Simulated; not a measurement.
# Stability checks on a candidate for Mg2TeS

The structure comes from a generated guess, relaxed at this level; another structure or a mixture of phases may lie lower.

These are results of DFT PBE, scalar-relativistic, plane waves, PAW, not measurements. Plane waves to 420 eV, a 12×12×12 mesh through Γ for the 4-atom cell and 0.02 eV Gaussian smearing; no spin polarisation.

```yaml
crystal:
  lattice:
    - [1.98300, 1.14489, 6.49805]
    - [-1.98300, 1.14489, 6.49805]
    - [0.00000, -2.28977, 6.49805]
  atoms:
    - { symbol: Mg, position: [0.25888, 0.25888, 0.25888] }
    - { symbol: Mg, position: [0.74112, 0.74112, 0.74112] }
    - { symbol: Te, position: [0.50000, 0.50000, 0.50000] }
    - { symbol: S, position: [0.00000, 0.00000, 0.00000] }
```

Formation energies are uncorrected and refer to the elements' standard structures at the same level.

Question: These tests were run: energy against the elements; random kick, then relaxation without symmetry; phonons at Γ. What do they show?

Answer:

```tsv
test	result
energy against the elements	−1.049 eV/atom
random kick, then relaxation without symmetry	returns
phonons at Γ	lowest optical mode 96 cm⁻¹
```

It fails none of these tests. Whether a mixture of other phases lies lower isn't tested here. Phonons away from Γ weren't computed.

These runs have no spin–orbit coupling, which can matter for Te. The reference forms of S and Te are held partly by dispersion forces, which this level lacks. The kick test ran on a coarse mesh. The run for the phonons used a 12×12×12 k mesh.

Wall-clock times, where recorded: PBE single point (4 atoms), 3.7 s; PBE cell relaxation (2 runs, 4 atoms), 18 to 68 s each; PBE phonon run, 33 min. They ran on one thread of Intel Xeon at 2.8 GHz (Skylake/Cascade Lake). Launch command: `dft run input.yaml --threads 1 --pin off --max-ram 2560MiB --backend cpu --events-out ev --progress --plain --runs-dir out`. The times give a sense of scale, and aren't a controlled comparison. The hosts were shared with other jobs. The program was a development build.
